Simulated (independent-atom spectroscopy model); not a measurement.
## X-ray reflectivity of Cr / SiO₂

Simulated: specular X-ray reflectivity by Parratt recursion with Névot-Croce roughness and Henke factors; no beam divergence or background; θ is the grazing angle of incidence, not 2θ. Photon energy 8047.8 eV; layers from the top.

```csv
layer,density (g/cm³),thickness (nm),roughness of its top (nm)
Cr,6.17,27.2,0.47
SiO₂,2.2,substrate,0.8
```

```
θ (°)  log₁₀ R
 0.09    -0.02
 0.13    -0.04
 0.17    -0.05
 0.21    -0.07
 0.25    -0.09
 0.29    -0.14
 0.33    -0.25
 0.37    -0.76
 0.41    -0.93
 0.45    -1.35
 0.49    -1.73
 0.53    -1.51
 0.57    -1.95
 0.61    -2.37
 0.65    -2.00
 0.69    -2.19
 0.73    -2.86
 0.77    -2.58
 0.81    -2.44
 0.85    -2.82
 0.89    -3.27
 0.93    -2.87
 0.97    -2.87
 1.01    -3.32
 1.05    -3.52
 1.09    -3.19
 1.13    -3.27
 1.17    -3.72
 1.21    -3.76
 1.25    -3.52
 1.29    -3.63
 1.33    -4.04
 1.37    -4.02
 1.41    -3.83
 1.45    -3.96
 1.49    -4.31
 1.53    -4.27
 1.57    -4.14
 1.61    -4.27
 1.65    -4.56
```

The reflectivity stays below one half from 0.37° on. Away from its ends the grid shows 8 minima deeper than 0.02 in log₁₀ R, and log₁₀ R is -4.6 at 1.65°.
